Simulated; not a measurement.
MoPt (L1₀ or tetragonal B2, space group No. 123) at seven volumes, PBEsol (plane waves, PAW), shape and atoms relaxed at each. One row is withheld.

```tsv
V (Å³/atom)	P (GPa)
13.563	35.53
14.010	?
14.458	9.87
14.905	0.00
15.352	-8.29
15.799	-15.25
16.246	-21.07
```

Question: Fit the shown pressures and predict the withheld one.

Answer: P = (3/2)B₀(x^(7/2) − x^(5/2))[1 + (3/4)(B′ − 4)(x − 1)] with x = (V₀/V)^(2/3). Least squares on the six rows gives V₀ = 14.905 Å³/atom, B₀ = 301 GPa, B′ = 4.77. At V = 14.010, x = 1.0421 and P = 21.61 GPa. The run itself gave 21.60 GPa.

Space group P4/mmm (L1₀ or tetragonal B2). The start of the workflow was typed in or built on a structure type; neither database checked (COD, Materials Project) lists it. Whether it is the stable phase at ambient conditions was not checked. The cell was relaxed with PBEsol under the symmetry of its start; of distortions, only those at the zone centre were tested. No spin polarisation was allowed. Spin–orbit coupling is left out wherever it is not named.

Potentials: the earlier of the program's two PAW sets. The files were generated under PBE; for other functionals the program regenerates the frozen cores, and for LDA and PBEsol the local potential too.
